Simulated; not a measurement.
Simulated powder pattern, Cu Kα, λ = 1.54184 Å (kinematic, ideal powder, no thermal factors, no anomalous dispersion; the 30 strongest lines at most, above 1 %, up to 2θ = 90°):

| 2θ (°) | I/Imax (%) |
|---|---|
| 25.20 | 100 |
| 31.76 | 95 |
| 35.93 | 30 |
| 36.62 | 1.5 |
| 48.70 | 73 |
| 51.73 | 16 |
| 53.76 | 8.2 |
| 58.38 | 18 |
| 60.26 | 19 |
| 61.99 | 21 |
| 66.36 | 11 |
| 73.78 | 17 |
| 76.18 | 4.8 |
| 77.84 | 10.0 |
| 81.74 | 4.6 |
| 83.37 | 14 |
| 84.89 | 14 |
| 87.22 | 6.8 |
| 88.13 | 6.3 |

The pattern belongs to a structure relaxed with PBEsol (plane waves, PAW).

The compound is PbO2.

Q: Give the crystal system and the lattice parameters.

A: tetragonal, P4_2/mnm; a = 4.999 Å, c = 3.410 Å.

Symmetry was held in the PBEsol relaxation; of distortions, only those at the zone centre were tested. Scalar-relativistic: spin–orbit coupling is off unless named, which matters more the heavier the elements.

Potentials: the later of the program's two PAW sets.
